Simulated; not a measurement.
A distorted cell of HgSe (zinc blende):

```yaml
crystal:
  lattice:
    - [0.00000, 3.09174, 3.09174]
    - [3.09174, 0.00000, 3.09174]
    - [3.09174, 3.09174, 0.00000]
  atoms:
    - { symbol: Se, position: [0.25000, 0.25000, 0.25000] }
    - { symbol: Hg, position: [0.99127, 0.00873, 0.00873] }
```

Method: r2SCAN (plane waves to 500 eV, PAW, scalar-relativistic). k mesh 8×8×8 (Γ-centred), Fermi-Dirac smearing 0.05 eV. E stands for the smeared free energy. Compression counts positive. With partly filled bands, energies and forces of such displacements shift with the k mesh and the smearing. At this level the bands of HgSe touch or barely overlap. HgSe was relaxed with its symmetry unable to fall. Spin-orbit coupling is left out, though Hg is heavy.

**Question.** What forces act on the atoms (eV/Å, Cartesian)?

**Answer.** 
```
atom      Fx     Fy     Fz
----  ------  -----  -----
Se1    0.150  0.000  0.000
Hg2   -0.150  0.000  0.000
```

**Question.** What is the stress tensor (GPa)?

**Answer.** 
```
    0.0      0.0      0.0
    0.0      0.1      0.6
    0.0      0.6      0.1
```
The pressure, a third of the trace, is 0.1 GPa.

**Question.** In it atom 2 sits (0.054, 0.000, 0.000) Å away from its relaxed site. What is its energy relative to the relaxed cell?

**Answer.** 4 meV/cell.

(For displaced atoms, the force is minus the slope of the energy, and its curvature is a force constant, which sets phonon frequencies.)
